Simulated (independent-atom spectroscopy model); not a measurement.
**Angle-resolved photoemission from 10 nm B₄C on SiC**

Simulated: angle-resolved photoelectron peak ratio of a uniform film on a substrate, with effective attenuation lengths from TPP-2M inelastic mean free paths (nominal band gaps) corrected for elastic scattering by the single-scattering albedo, Dirac-Hartree-Slater cross sections, magic-angle geometry in the dipole approximation. Angles are from the surface normal. Film B₄C (2.3 g/cm³) on SiC (3.21 g/cm³), photon energy 5414.7 eV, peaks B 1s (film) and Si 1s (substrate).

Attenuation lengths: 9.61 nm for the film peak in the film, 6.95 nm for the substrate peak in the film and 5.94 nm in the substrate.

The ratio is R = R∞·[1 − exp(−d/(L_f cos θ))]/exp(−d/(L_s cos θ)), with L_f and L_s the first two lengths and R∞ = 0.04921 the ratio of the bulk signals, which holds the third.

| emission angle (°) | film/substrate ratio |
| --- | --- |
| 0 | 0.134 |
| 10 | 0.138 |
| 20 | 0.152 |
| 30 | 0.181 |
| 40 | 0.239 |
| 45 | 0.290 |
| 50 | 0.370 |
| 55 | 0.507 |
